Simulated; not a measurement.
Q: Each is relaxed and computed with DFT-LDA with PAW potentials. Which alone has a direct gap?
A) HfO2, rutile
B) MgSnO3, cubic perovskite
C) BaTiO3, R3m (Ba on 3a, Ti on 3a, O on 9b)
D) HfCl4, P2/c (Hf on 2f, Cl on 4g, Cl on 4g)

A: A, HfO2, rutile. HfO2: gap 3.88 eV (direct); MgSnO3: gap 1.06 eV (indirect); BaTiO3: gap 2.15 eV (indirect); HfCl4: gap 3.66 eV (indirect). Constructed cells (a structure type filled with these elements, in neither database checked): MgSnO3, cubic perovskite. Not the usual ambient phase: HfO2, rutile; BaTiO3, R3m (Ba on 3a, Ti on 3a, O on 9b). Standing as an ambient phase not checked: HfCl4, P2/c (Hf on 2f, Cl on 4g, Cl on 4g). Weakly bound layers, chains or molecules computed without a dispersion correction, so cells and soft constants are ill determined: HfCl4, P2/c (Hf on 2f, Cl on 4g, Cl on 4g). Unstable at this level: MgSnO3, cubic perovskite. All cells were relaxed under the symmetry of their starts (and spin orders); stability against distortions was not tested throughout. Named crystals with no word on spin ran without spin polarisation. Scalar-relativistic: spin–orbit coupling is off unless named, which matters more the heavier the elements.

Potentials: the earlier of the program's two PAW sets. The files were generated under PBE; for other functionals the program regenerates the frozen cores, and for LDA and PBEsol the local potential too.
